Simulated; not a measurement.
Input:

Input:
```yaml
crystal:
  lattice:
    - [-3.2616205631, 3.2616205631, 2.7224192603]
    - [3.2616205631, -3.2616205631, 2.7224192603]
    - [3.2616205631, 3.2616205631, -2.7224192603]
  atoms:
    - { symbol: Zr, position: [0.0, 0.0, 0.0] }
    - { symbol: Ti, position: [0.75, 0.25, 0.5] }
    - { symbol: Ti, position: [0.25, 0.75, 0.5] }
    - { symbol: Ga, position: [0.3049986402, 0.3049986402, 0.6099972804] }
    - { symbol: Ga, position: [0.6950013598, 0.6950013598, 0.3900027196] }
    - { symbol: Ga, position: [0.3049986402, 0.6950013598, 0.0] }
    - { symbol: Ga, position: [0.6950013598, 0.3049986402, 0.0] }
kpoints:
  mp_grid: { grid: [10, 10, 10] }
  band_path:
    path:
      - [[0.0, 0.0, 0.0], [0.0, 0.0, 0.5], [-0.5, 0.5, 0.5], [0.0, 0.0, 0.0], [0.4241739307, 0.4241739307, -0.4241739307]]  # Γ-X-M-Γ-Z
      - [[-0.4241739307, 0.5758260693, 0.4241739307], [-0.5, 0.5, 0.5]]  # Z_0-M
      - [[0.0, 0.0, 0.5], [0.25, 0.25, 0.25], [0.0, 0.5, 0.0], [0.0, 0.0, 0.0]]  # X-P-N-Γ
    npoints: 14
hamiltonian:
  xc: r2scan
  pseudopotentials: { paw: { folder: ./paw }, kind: paw }
scf:
  n_extra_bands: 14
  convergence: { dr2_threshold: 0.0000000001 }
  occupations: { method: gaussian, width: 0.1 }
checkpoint: { write: metal.run }
output:
  forces: true
  stress: true
  eigenvalues: true
  cutoff_correction: 700 eV
  dos:
    e_range: [-15.0, 12.0]
    de: 0.05
    nscf_kmesh: { grid: [15, 15, 15] }
    projected: { site_lists: { cell: [Ga, Ti, Zr] } }
```

Output (shortened):

```
Pseudopotential: Zr, paw, valence charge 12
Pseudopotential: Ti, paw, valence charge 12
Pseudopotential: Ga, paw, valence charge 13
Functional definition: r2SCAN
Crystal: 7 atoms, lattice volume = 115.846 Å³
Basis set: ecut = 500 eV, 2917 PW (Γ), exchange–correlation on 160×160×160 points (64 copies of the dense FFT grid, shifted against one another)
Bands: 58, of which v1, the nominal top of the filled ones, is band 44 counted from 1 (43 counted from 0)
Symmetry: 16 space group operations
Space group: I4/mmm (ITA 139), of the structure as read, at distance tolerance 4.9e-5 Å
k-points: 102 of 1000
SCF iter   1: F=—  HF=-24369.600477 eV  |F-HF|=—  |Δ(HF+E_count)|=         —  Δρ=4.68e-2  dr2=5.32e0  dr2_τ=6.77e-2  ethr=3.10e-3  ⟨swp⟩=5.6  Hψ=18800  notcnv=0  defer=59
preconditioner: auto → Kerker (q_TF=auto, 2.606 Å⁻¹)
SCF iter   2: F=—  HF=-24369.067570 eV  |F-HF|=—  |Δ(HF+E_count)|=   5.33e-1  Δρ=3.26e-2  dr2=1.26e0  dr2_τ=6.19e-2  ethr=3.10e-3  ⟨swp⟩=2.0  Hψ=10957  notcnv=0  defer=553
SCF iter   3: F=—  HF=-24369.089209 eV  |F-HF|=—  |Δ(HF+E_count)|=   2.16e-2  Δρ=1.80e-2  dr2=9.08e-1  dr2_τ=1.83e-2  ethr=1.43e-3  ⟨swp⟩=3.2  Hψ=10752  notcnv=0  defer=553
SCF iter   4: F=—  HF=-24369.034006 eV  |F-HF|=—  |Δ(HF+E_count)|=   5.52e-2  Δρ=4.32e-3  dr2=3.33e-2  dr2_τ=1.50e-3  ethr=1.03e-3  ⟨swp⟩=2.6  Hψ=8652  notcnv=0  defer=560
SCF iter   5: F=—  HF=-24369.026307 eV  |F-HF|=—  |Δ(HF+E_count)|=   7.70e-3  Δρ=3.05e-3  dr2=9.25e-3  dr2_τ=4.68e-4  ethr=3.78e-5  ⟨swp⟩=2.0  Hψ=10570  notcnv=0  defer=553
SCF iter   6: F=—  HF=-24369.026076 eV  |F-HF|=—  |Δ(HF+E_count)|=   2.31e-4  Δρ=9.84e-4  dr2=1.37e-3  dr2_τ=2.29e-5  ethr=1.05e-5  ⟨swp⟩=2.7  Hψ=8545  notcnv=0  defer=553
SCF iter   7: F=—  HF=-24369.026162 eV  |F-HF|=—  |Δ(HF+E_count)|=   8.65e-5  Δρ=2.98e-4  dr2=1.11e-4  dr2_τ=4.53e-6  ethr=1.56e-6  ⟨swp⟩=2.0  Hψ=8635  notcnv=0  defer=553
SCF iter   8: F=—  HF=-24369.026170 eV  |F-HF|=—  |Δ(HF+E_count)|=   7.33e-6  Δρ=6.62e-5  dr2=9.57e-6  dr2_τ=7.95e-7  ethr=1.27e-7  ⟨swp⟩=2.0  Hψ=9154  notcnv=0  defer=553
SCF iter  14: F=-24369.026174 eV  HF=-24369.026174 eV  |F-HF|=2.18e-11  |Δ(HF+E_count)|=  1.67e-10  Δρ=1.36e-7  dr2=3.57e-11  dr2_τ=8.98e-13  ethr=1.00e-12  ⟨swp⟩=9.9  Hψ=23943  notcnv=0
SCF 1 converged in 14 iterations: F = -24369.026174 eV  dr2 = 3.57e-11
NSCF: frozen V_eff on 115 k-points
NSCF: frozen V_eff on 288 k-points
SCF converged after 14 iterations
Free energy (F): -24369.026174 eV
Harris-Foulkes:  -24369.026174 eV  (|F-HF|=2.18e-11)
Internal energy: -24369.006208 eV  (E = F + TS)
E sigma→0 (E₀):  -24369.016191 eV
Entropy (-TS):   -0.019966 eV (-2.852 meV/atom)
Estimated correction to a cutoff of 700 eV: -0.014000 eV
Fermi energy:    13.220176 eV
--- Per-component energies (eV) ---
  E_band       = -437.509805
  E_kinetic    = 1326.259315
  E_local      = -7019.547273  (includes V_loc(G=0)·N_el)
  E_nonlocal   = -173.971669
  E_hartree    = 4136.574653
  E_xc         = -606.836157
  E_vxc        = -760.874459  (∫ρ·V_xc dr)
  E_paw        = -13100.312972  (= ΣΔE_a)
  E_vpaw       = -2128.292878  (= ΣTr[D̂ρ^β])
  E_aug_tail   = 0.000066  (compensation charges beyond the density's cutoff)
  E_vtau       = 45.767941  (kinetic-family band-sum trace: ∫τ·v_τ [+ j·A + Jᵃ·Aᵃ] dr)
  E_ewald      = -8927.888256
  E_core_change = -3.283916  (= ΣΔE_core)
  E_smearing   = -0.019966  (= −TS)
  E_closure    =  0.000000  (closes the sum)
  Σ components = -24369.026174   (vs F -24369.026174, Δ=0.00e0)
  [band-id]    e_kinetic+e_local+e_nonlocal+2·e_hartree+e_vxc+e_vpaw+e_augmentation_tail+e_vtau = -437.509649   (vs E_band -437.509805, Δ=1.56e-4)
--- Forces (eV/Å), atoms counted from 1 ---
  atom   1  Zr     0.00000000     0.00000000     0.00000000
  atom   2  Ti     0.00000000     0.00000000     0.00000000
  atom   3  Ti     0.00000000     0.00000000     0.00000000
  atom   4  Ga     0.00008948     0.00008948     0.00000000
  atom   5  Ga    -0.00008948    -0.00008948     0.00000000
  atom   6  Ga    -0.00008948     0.00008948     0.00000000
  atom   7  Ga     0.00008948    -0.00008948     0.00000000
  max |Σ_I F_I| component: 8.67e-18 eV/Å
--- Stress (GPa, compression-positive) ---
       -0.002889       0.000000       0.000000
        0.000000      -0.002889       0.000000
        0.000000       0.000000      -0.001444
  P = ⅓ Tr σ = -0.0024 GPa (-0.024 kbar)
--- Band table (eV; the first three rows and the last of 102) ---
  k-point 0: bands = ["-45.8383", "-45.7481", "-37.4909", "-21.2682", "-21.1172", "-21.1172", "-21.0352", "-21.0352", "-20.5957", "-14.8762", "-14.7668", "-14.7668", "-2.0386", "-1.9679", "-1.9399", "-1.9324", "-1.8988", "-1.8988", "-1.8531", "-1.7928", …
  k-point 1: bands = ["-45.8383", "-45.7481", "-37.4909", "-21.2684", "-21.1177", "-21.1171", "-21.0352", "-21.0351", "-20.5957", "-14.8762", "-14.7673", "-14.7668", "-2.0355", "-1.9649", "-1.9393", "-1.9281", "-1.8991", "-1.8977", "-1.8527", "-1.7979", …
  k-point 2: bands = ["-45.8383", "-45.7481", "-37.4909", "-21.2688", "-21.1192", "-21.1170", "-21.0353", "-21.0348", "-20.5957", "-14.8762", "-14.7688", "-14.7669", "-2.0271", "-1.9577", "-1.9384", "-1.9161", "-1.9004", "-1.8946", "-1.8511", "-1.8101", …
  k-point 101: bands = ["-45.8380", "-45.7481", "-37.4908", "-21.2712", "-21.1231", "-21.1231", "-21.0340", "-21.0340", "-20.5961", "-14.8773", "-14.7707", "-14.7707", "-2.0213", "-1.9591", "-1.9416", "-1.9416", "-1.8575", "-1.8575", "-1.8464", "-1.8229", …
```

Cost: about 4 core-minutes (a rough figure) on shared cores.

The first step of the workflow began from a Materials Project structure, measured or hypothetical; the Crystallography Open Database copy checked does not list it. Its standing as an ambient phase is unchecked. Symmetry was held in the r²SCAN relaxation; its stability against distortions is not shown here. The run is not spin-polarised. Spin–orbit coupling is left out wherever it is not named.

Potentials: the earlier of the program's two PAW sets. The files were generated under PBE; for other functionals the program regenerates the frozen cores, and for LDA and PBEsol the local potential too.

The program is a plane-wave DFT code.
